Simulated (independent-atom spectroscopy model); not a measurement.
## Ion backscattering of KGaI₄

Material: KGaI₄, density 3.774 g/cm³ (from a DFT-relaxed cell). Simulated ion backscattering from a thin film (Rutherford cross sections with L'Ecuyer screening, mean atomic weights, no energy loss or resonances); ideal resolution, and atoms about as light as the ion give no peak.

Conditions: 2 MeV ⁴He ions, scattering angle 160°.

```
energy (keV)  assignment  relative intensity  kinematic factor  cross section (b/sr)
        1343           K                 3.2            0.6713                 0.486
        1600          Ga                 8.6            0.8001                  1.31
        1770           I               100.0            0.8848                  3.82
```
